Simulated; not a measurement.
BaO:
```
BaO
1.0
    0.00000     2.77191     2.77191
    2.77191     0.00000     2.77191
    2.77191     2.77191     0.00000
Ba O
1 1
Cartesian
  0.00000   0.00000   0.00000
  2.77191   2.77191   2.77191
```

Relaxed with r²SCAN. Special points in fractions of this cell's reciprocal vectors: Γ (0.000, 0.000, 0.000); X (0.500, 0.000, 0.500); U (0.625, 0.250, 0.625); K (0.375, 0.375, 0.750); L (0.500, 0.500, 0.500); W (0.500, 0.250, 0.750).

Question: List the band energies nearest the valence-band maximum at these points for r²SCAN (plane waves, PAW).

Answer: In eV from the valence-band maximum; about four levels below and three above (degenerate sets whole), none deeper than 8.9 eV; points with the same levels are listed once.

```json
[
 {"k": "Γ", "below": "-0.47 -0.47 -0.47", "above": "4.18 5.18 5.18 5.18"},
 {"k": "X", "below": "-0.23 -0.23 0.00", "above": "2.38 6.61 9.00"},
 {"k": "U", "below": "-0.94 -0.78 -0.15", "above": "3.77 6.82 7.62"},
 {"k": "L", "below": "-1.94 -1.48 -1.48", "above": "5.35 7.70 7.70"},
 {"k": "W", "below": "-1.35 -0.22 -0.22", "above": "4.92 4.92 7.47"}
]
```

Space group Fm-3m (rock salt). The cell was relaxed with r²SCAN under the symmetry of its start; phonons on a q-mesh show no instability. Scalar-relativistic: spin–orbit coupling is off unless named, which matters more the heavier the elements.

Potentials: the later of the program's two PAW sets.
